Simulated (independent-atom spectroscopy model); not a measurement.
# NdB₂HF₁₀: electron-excited X-ray lines

Material: NdB₂HF₁₀, density 3.494 g/cm³ (from a DFT-relaxed cell). Calculated thin-foil intensities (RBEB ionisation, xraylib yields and rates) for an ideal detector. Only a fixed set of main lines is modelled (Kα, Kβ; from Sc Lℓ, Lη, Lα, Lβ1-4,6,15, Lγ1-3; from Gd Mα and Mβ, which are rough), and Siegbahn partners within 80 eV are merged at their weighted mean. Lines under 0.5 % are left out.

Conditions: 300 keV beam, spectrum up to 40 keV.

```csv
energy (keV),assignment,relative intensity
0.183,"B Kα1,2",10.3
0.677,"F Kα1,2",100.0
4.633,Nd Lℓ,0.69
5.228,"Nd Lα1,2",17.2
5.722,Nd Lβ1,7.6
5.723,Nd Lβ4,1.1
5.829,Nd Lβ3,1.7
6.090,"Nd Lβ2,15",2.8
6.604,Nd Lγ1,1.3
6.894,"Nd Lγ2,3",0.68
36.847,Nd Kα2,1.1
37.361,Nd Kα1,2.0
```

**Question.** How do the shares of the listed intensity compare with the atomic fractions?

**Answer.** F: 68.2 % of the intensity, 71.4 % of the atoms; Nd: 24.8 % of the intensity, 7.1 % of the atoms; B: 7.0 % of the intensity, 14.3 % of the atoms. Ionisation cross sections and fluorescence yields differ from line to line. No peak is listed for H (not excited, outside the range or under the cut).
